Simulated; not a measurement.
## CrClO at several levels of theory

One geometry, relaxed with PBE+D3(BJ), and single points on it; plane waves with PAW potentials, scalar-relativistic unless the row names spin-orbit coupling. Collinear spin, ending at 6.0 μB a primitive cell. +U rows take U_eff Cr 3.70 eV on the d shells. Meshes are on the primitive cell of 6 atoms. Gaps are the least over mesh and band path; pressure is positive in compression. Smearing is Gaussian, 0.02 eV.

```
CELL_PARAMETERS angstrom
3.18967 0.00000 0.00000
0.00000 3.85785 0.00000
0.00000 0.00000 7.78989
ATOMIC_POSITIONS crystal
Cr 0.00000 0.00000 0.10916
Cr 0.50000 0.50000 0.89084
Cl 0.00000 0.50000 0.67401
Cl 0.50000 0.00000 0.32599
O 0.50000 0.00000 0.94694
O 0.00000 0.50000 0.05306
```

| level | cutoff (eV) | k mesh | gap (eV) | pressure (GPa) | largest moment (μB) | rough cost with bands (core-min) |
| --- | --- | --- | --- | --- | --- | --- |
| PBE+D3(BJ) | 420 | 8×8×4 | 0.68 | 0.0 | 2.40 | 5 |

Problem. What do r2SCAN, PBE+U+D3(BJ), LDA give on the same cell?

Solution.
```tsv
level	cutoff (eV)	k mesh	gap (eV)	pressure (GPa)	largest moment (μB)	rough cost with bands (core-min)
r2SCAN	500	8×8×4	1.53	0.0	2.45	10
PBE+U+D3(BJ)	420	8×8×4	1.69	2.8	2.49	6
LDA	420	8×8×4	0.34	-6.8	2.39	5
```

The state reached may not be the lowest one. Moments started parallel, and an antiferromagnetic order may lie lower.

Hardware for the timed runs behind this: 2 threads of Arm Neoverse N1. The hosts were shared, and the program was a development build.
